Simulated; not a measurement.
Consider the following.

YPd3:
```yaml
crystal:
  lattice:
    - [4.12816, 0.00000, 0.00000]
    - [0.00000, 4.12816, 0.00000]
    - [0.00000, 0.00000, 4.12816]
  atoms:
    - { symbol: Y, position: [0.00000, 0.00000, 0.00000] }
    - { symbol: Pd, position: [0.50000, 0.50000, 0.00000] }
    - { symbol: Pd, position: [0.00000, 0.50000, 0.50000] }
    - { symbol: Pd, position: [0.50000, 0.00000, 0.50000] }
```

This is the PBE-relaxed structure.

**Question.** All from the unnamed program at the PBE level (PAW), unless another level is named. Give the formation energy from the elements (no fitted shifts).

**Answer.** -0.86 eV/atom.

**Question.** What about the density of states at the Fermi level?

**Answer.** 0.41 states/eV per atom (mean over ±0.08 eV).

Space group Pm-3m (Cu3Au type). The workflow started from a Materials Project entry (that database holds measured and hypothetical structures alike); the Crystallography Open Database files this formula in space group No. 221, but the cells were not matched. Its standing as an ambient phase is unchecked. The cell was relaxed with PBE under the symmetry of its start; whether a distortion lowers the energy is not shown. The run is not spin-polarised. The references are the lowest solids computed at this level, not always the standard phases. Spin–orbit coupling is left out wherever it is not named.

Potentials: the later of the program's two PAW sets.
